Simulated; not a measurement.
The elements of this relaxed trial crystal are hidden behind letters.

```
lattice vectors (Å)
   2.9242    0.0000    0.0000
  -1.4621    2.5324    0.0000
   0.0000    0.0000    8.0090
fractional positions
X 0.0000 0.0000 0.5599
Z 0.3333 0.6667 0.7302
Z 0.6667 0.3333 0.7302
Q 0.0000 0.0000 0.9336
Q 0.0000 0.0000 0.2611
```

All numbers below come from DFT PBE, scalar-relativistic, plane waves, PAW. Settings of the last relaxation (5-atom cell): 420 eV, 12×12×6 k points, Gaussian smearing of 0.10 eV, collinear spin.

| Property | Result |
| --- | --- |
| Space group | P6mm (No. 183) |
| Conventional cell | a = 2.924 Å, c = 8.009 Å |
| Volume per atom | 11.86 Å³ |
| Density | 12.44 g/cm³ |
| Energy over the elements | +0.26 eV/atom |
| Gap on the 12×12×6 mesh of the 5-atom cell | 0 eV (a metal) |
| Net moment per atom | 0.41 μB |

Energies are uncorrected and count from the elements' standard states at the same level.

Q: X is a d-block element of period 4, Z is a p-block element of period 2 and Q is a d-block element of period 6. Which elements are they?

A: X = Mn, Z = B, Q = W, so the formula is MnB2W2. Density times volume gives a mean mass of 12.44 × 11.86/1.6605 = 88.9 u per atom, and this set has 88.8 u. Mn has 6 B at 2.17 Å, 1 W at 2.39 Å, 6 Mn at 2.92 Å and 1 W at 2.99 Å; B has 3 B at 1.69 Å, 3 Mn at 2.17 Å and 3 W at 2.35 Å; W on its first site has 6 B at 2.35 Å, 1 W at 2.62 Å, 6 W at 2.92 Å and 1 Mn at 2.99 Å; 1 more site not described. Other sets within the hints have nearly the same mass, so mass alone doesn't settle it; this one was computed.

These runs have no spin–orbit coupling, which can matter for W. The magnetic state reached may not be the lowest. A structure relaxed within its symmetry needn't be a true minimum.

Wall time of the runs with 5 atoms in the input, where recorded: PBE single point, 9.6 s; PBE cell relaxation (2 runs), 1.7 to 1.8 min each. They ran on one thread of Intel Xeon 6975P-C (Granite Rapids). Launch command: `dft run input.yaml --threads 1 --pin off --max-ram 2560MiB --backend cpu --events-out ev --progress --plain --runs-dir out`. Each time covers all that its run computed. The hosts were shared with other jobs. The program was a development build.
